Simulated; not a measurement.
CdGaO3 in space group P4mm (No. 99; Ga on 1b, Cd on 1a, O on 2c, O on 1b) at seven volumes, r²SCAN+D4 (plane waves, PAW), shape and atoms relaxed at each. One row is withheld.

| V (Å³/atom) | P (GPa) |
|---|---|
| 10.943 | 14.89 |
| 11.304 | 9.12 |
| 11.665 | 4.20 |
| 12.026 | 0.00 |
| 12.386 | -3.54 |
| 12.747 | ? |
| 13.108 | -8.93 |

Problem. Fit the shown pressures and predict the withheld one.

Solution. Third-order Birch–Murnaghan: P = (3/2)B₀(x^(7/2) − x^(5/2))[1 + (3/4)(B′ − 4)(x − 1)] with x = (V₀/V)^(2/3). Least squares on the six rows gives V₀ = 12.027 Å³/atom, B₀ = 126.9 GPa, B′ = 4.61. At V = 12.747, x = 0.9620 and P = -6.45 GPa. The run itself gave -6.52 GPa.

The start of the workflow was typed in or built on a structure type; neither database checked (COD, Materials Project) lists it. Whether it is the stable phase at ambient conditions was not checked. The cell was relaxed with r²SCAN+D4 under the symmetry of its start; its stability against distortions is not shown here. No starting magnetic moments were set; with an odd number of electrons per cell (51), a lower magnetic state is not ruled out.

Potentials: the later of the program's two PAW sets.
